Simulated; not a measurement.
Ge4Ir:
```
CELL_PARAMETERS angstrom
      6.23335     0.00000     0.00000
     -3.11668     5.39824     0.00000
      0.00000     0.00000     7.80662
ATOMIC_POSITIONS crystal
  Ge 0.00000 0.61532 0.66667
  Ge 0.38468 0.38468 0.00000
  Ge 0.61532 0.00000 0.33333
  Ge 0.00000 0.07353 0.66667
  Ge 0.92647 0.92647 0.00000
  Ge 0.07353 0.00000 0.33333
  Ge 0.78061 0.26181 0.88345
  Ge 0.73819 0.51880 0.21678
  Ge 0.48120 0.21939 0.55012
  Ge 0.26181 0.78061 0.11655
  Ge 0.51880 0.73819 0.78322
  Ge 0.21939 0.48120 0.44988
  Ir 0.68268 0.68268 0.50000
  Ir 0.31732 0.00000 0.83333
  Ir 0.00000 0.31732 0.16667
```

Relaxed with r²SCAN. Special points in fractions of this cell's reciprocal vectors: Γ (0.000, 0.000, 0.000); M (0.500, 0.000, 0.000); K (0.333, 0.333, 0.000); A (0.000, 0.000, 0.500); L (0.500, 0.000, 0.500); H (0.333, 0.333, 0.500).

Problem. List the band energies nearest the Fermi level at these points for plane-wave PAW r²SCAN.

Solution. In eV from the Fermi level; about four levels below and three above (degenerate sets whole), none deeper than 8.9 eV; points with the same levels are listed once.

| k | below | above |
|---|---|---|
| Γ | -1.02 -1.02 -0.91 -0.91 | 1.67 2.19 2.19 |
| M | -0.87 -0.64 -0.32 -0.31 | 0.86 0.90 1.27 |
| K | -1.36 -1.36 -1.11 -0.35 -0.35 | 1.11 1.35 2.00 2.00 |
| A | -1.30 -1.30 -1.09 -1.09 | 0.10 0.18 0.18 |
| L | -1.36 -1.03 -0.79 -0.64 | 0.02 0.60 1.44 |
| H | -1.10 -0.44 -0.32 -0.32 | 0.52 0.52 1.67 1.67 |

Space group P3_121. The workflow started from a Materials Project entry (that database holds measured and hypothetical structures alike); the Crystallography Open Database copy checked does not list it. Its standing as an ambient phase is unchecked. Symmetry was held in the r²SCAN relaxation; its stability against distortions is not shown here. No spin polarisation was allowed. Spin–orbit coupling is left out wherever it is not named.

Potentials: the later of the program's two PAW sets.
